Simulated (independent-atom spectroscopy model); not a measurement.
# X-ray reflectivity of ZrN / SiO₂ / ZnO / LiF / MgO

Simulated: specular X-ray reflectivity by Parratt recursion with Névot-Croce roughness and Henke factors; no beam divergence or background; θ is the grazing angle of incidence, not 2θ. Photon energy 8047.8 eV; layers from the top.

```
layer  density (g/cm³)  thickness (nm)  roughness of its top (nm)
  ZrN             6.26            45.4                        0.8
 SiO₂             1.99            7.31                       0.54
  ZnO             4.86            1.77                       0.59
  LiF             2.42            30.2                       0.59
  MgO             3.58       substrate                       0.61
```

```csv
θ (°),log₁₀ R
0.06,-0.01
0.07,-0.01
0.08,-0.01
0.09,-0.01
0.1,-0.01
0.11,-0.01
0.12,-0.02
0.13,-0.02
0.14,-0.02
0.15,-0.02
0.16,-0.02
0.17,-0.03
0.18,-0.03
0.19,-0.03
0.2,-0.03
0.21,-0.03
0.22,-0.04
0.23,-0.04
0.24,-0.04
0.25,-0.05
0.26,-0.05
0.27,-0.06
0.28,-0.06
0.29,-0.07
0.3,-0.08
0.31,-0.09
0.32,-0.11
0.33,-0.15
0.34,-0.23
0.35,-0.45
0.36,-0.64
0.37,-0.56
0.38,-0.76
0.39,-1.18
0.4,-1.26
0.41,-1.02
0.42,-0.89
0.43,-0.98
0.44,-1.41
0.45,-2.45
0.46,-1.51
0.47,-1.19
0.48,-1.19
0.49,-1.38
0.5,-1.70
0.51,-2.19
0.52,-2.49
0.53,-1.91
0.54,-1.56
0.55,-1.46
0.56,-1.59
0.57,-1.99
0.58,-2.84
0.59,-2.55
0.6,-2.15
0.61,-2.06
0.62,-2.07
0.63,-2.07
0.64,-2.11
0.65,-2.32
```

The reflectivity stays below one half from 0.35° on. Away from its ends the grid shows 5 minima deeper than 0.02 in log₁₀ R, and log₁₀ R is -2.3 at 0.65°.
